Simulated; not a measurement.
MoSe$_{2}$:
```cif
data_Mo3Se6
_chemical_formula_sum 'Mo3 Se6'
_space_group_name_H-M_alt 'R3m :H'
_space_group_IT_number 160
_space_group_name_Hall 'R 3 -2"'
_cell_length_a 3.28263
_cell_length_b 3.28263
_cell_length_c 18.99094
_cell_angle_alpha 90.000
_cell_angle_beta 90.000
_cell_angle_gamma 120.000
loop_
_atom_site_label
_atom_site_type_symbol
_atom_site_symmetry_multiplicity
_atom_site_Wyckoff_symbol
_atom_site_fract_x
_atom_site_fract_y
_atom_site_fract_z
_atom_site_occupancy
Mo1 Mo 3 a 0.00000 0.00000 0.33318 1
Se1 Se 3 a 0.00000 0.00000 0.57859 1
Se2 Se 3 a 0.00000 0.00000 0.75456 1
```
(The calculation used a cell of 3 atoms; values per cell refer to that cell.)

Relaxed with PBE+D3(BJ).

Which orbitals make up the states near the band edges in PBE+D3(BJ) in a plane-wave PAW code?

Top 1 eV of the valence band: Mo 4d 58 %, Se 4p 38 %. Bottom 1 eV of the conduction band: Mo 4d 68 %, Se 4p 26 %. Projections are on Löwdin-orthogonalised atomic valence shells; empty p or d shells of many metals are not among them.

Tabulate the density of states.

States/eV per cell of 3 atoms, in 0.25 eV bins, energy from the valence-band maximum.

```
E (eV)  total  Se 4p  Mo 4d  Se 4s
------  -----  -----  -----  -----
-7.85    0.00   0.00   0.00   0.00
-7.60    0.00   0.00   0.00   0.00
-7.35    0.00   0.00   0.00   0.00
-7.10    0.00   0.00   0.00   0.00
-6.85    0.00   0.00   0.00   0.00
-6.60    0.05   0.04   0.01   0.00
-6.35    0.35   0.25   0.06   0.01
-6.10    1.21   0.85   0.23   0.03
-5.85    1.77   1.21   0.40   0.03
-5.60    2.92   1.93   0.82   0.04
-5.35    3.43   2.36   0.89   0.06
-5.10    1.72   1.16   0.46   0.04
-4.85    1.20   0.81   0.31   0.04
-4.60    1.13   0.76   0.27   0.05
-4.35    3.27   2.07   0.86   0.17
-4.10    3.19   1.88   0.95   0.19
-3.85    1.79   1.13   0.51   0.08
-3.60    2.41   1.51   0.76   0.07
-3.35    3.51   2.08   1.29   0.06
-3.10    2.24   1.21   0.95   0.03
-2.85    1.62   0.87   0.69   0.02
-2.60    2.53   1.52   0.91   0.06
-2.35    3.55   2.18   1.20   0.09
-2.10    3.72   2.22   1.35   0.07
-1.85    2.69   1.69   0.88   0.04
-1.60    2.58   1.59   0.88   0.03
-1.35    1.89   0.80   1.00   0.02
-1.10    3.08   1.19   1.77   0.05
-0.85    2.42   0.93   1.38   0.03
-0.60    1.36   0.46   0.85   0.02
-0.35    0.28   0.12   0.14   0.01
-0.10    0.09   0.03   0.05   0.01
0.15     0.00   0.00   0.00   0.00
0.40     0.00   0.00   0.00   0.00
0.65     0.00   0.00   0.00   0.00
0.90     0.48   0.16   0.29   0.01
1.15     1.86   0.50   1.24   0.04
1.40     3.22   0.78   2.30   0.05
1.65     3.46   0.98   2.31   0.06
1.90     4.68   1.36   3.01   0.09
2.15     3.23   1.36   1.68   0.06
2.40     3.57   1.63   1.70   0.06
2.65     2.31   1.02   1.11   0.05
2.90     1.59   0.74   0.71   0.05
3.15     1.27   0.65   0.54   0.02
3.40     1.97   0.99   0.85   0.05
3.65     3.19   1.48   1.43   0.12
3.90     1.16   0.46   0.56   0.08
4.15     0.00   0.00   0.00   0.00
4.40     0.00   0.00   0.00   0.00
4.65     0.00   0.00   0.00   0.00
4.90     0.04   0.00   0.00   0.00
5.15     0.33   0.03   0.02   0.00
5.40     0.47   0.04   0.02   0.01
```

The first step of the workflow began from a Materials Project structure, measured or hypothetical; the Crystallography Open Database copy checked does not list it. It is not the phase usual at ambient conditions (space group No. 194). The PBE+D3(BJ) relaxation kept the symmetry of its start; of distortions, only those at the zone centre were tested. No spin polarisation was allowed. Scalar-relativistic: spin–orbit coupling is off unless named, which matters more the heavier the elements.

Potentials: the later of the program's two PAW sets.
